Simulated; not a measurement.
TePt:
```
TePt
1.0
    3.60081     0.00000     0.00000
    0.00000     3.49420     0.00000
    0.00000     0.00000     7.23374
Pt Te
2 2
Cartesian
  0.90020   0.00000   6.19308
  2.70061   0.00000   1.04066
  0.90020   1.74710   2.01639
  2.70061   1.74710   5.21735
```

Relaxed with PBEsol. Special points in fractions of this cell's reciprocal vectors: Γ (0.000, 0.000, 0.000); X (0.500, 0.000, 0.000); S (0.500, 0.500, 0.000); Y (0.000, 0.500, 0.000); Z (0.000, 0.000, 0.500); U (0.500, 0.000, 0.500); R (0.500, 0.500, 0.500); T (0.000, 0.500, 0.500).

### Question
List the band energies nearest the Fermi level at these points for DFT-PBEsol with PAW potentials.

### Answer
In eV from the Fermi level; about four levels below and three above (degenerate sets whole), none deeper than 8.9 eV; points with the same levels are listed once.

```json
[
 {"k": "Γ", "below": "-2.79 -2.37 -1.05 -0.51", "above": "0.67 1.55 1.61"},
 {"k": "X", "below": "-2.46 -2.46 -1.46 -1.46", "above": "2.90 2.90 3.62 3.62"},
 {"k": "S", "below": "-1.54 -1.54 -1.52 -1.52", "above": "0.39 0.39 1.15 1.15"},
 {"k": "Y", "below": "-1.73 -1.73 -0.57 -0.33", "above": "2.25 3.25 5.24"},
 {"k": "Z", "below": "-2.35 -0.81 -0.67 -0.22", "above": "1.22 1.22 3.30"},
 {"k": "U", "below": "-2.46 -2.46 -1.66 -1.66", "above": "2.44 2.44 2.88 2.88"},
 {"k": "R", "below": "-1.21 -1.21 0.00 0.00", "above": "1.43 1.43 5.04 5.04"},
 {"k": "T", "below": "-1.75 -1.73 -1.67 -0.66", "above": "0.22 2.48 3.03"}
]
```

Space group Pmma. The start of the workflow was typed in or built on a structure type; neither database checked (COD, Materials Project) lists it. COD files the formula under space group No. 166, 194. Whether it is the stable phase at ambient conditions was not checked. The cell was relaxed with PBEsol under the symmetry of its start; its stability against distortions is not shown here. No spin polarisation was allowed. The volume moved by 16 % from the start of the relaxation. Spin–orbit coupling is left out wherever it is not named.

Potentials: the earlier of the program's two PAW sets. The files were generated under PBE; for other functionals the program regenerates the frozen cores, and for LDA and PBEsol the local potential too.
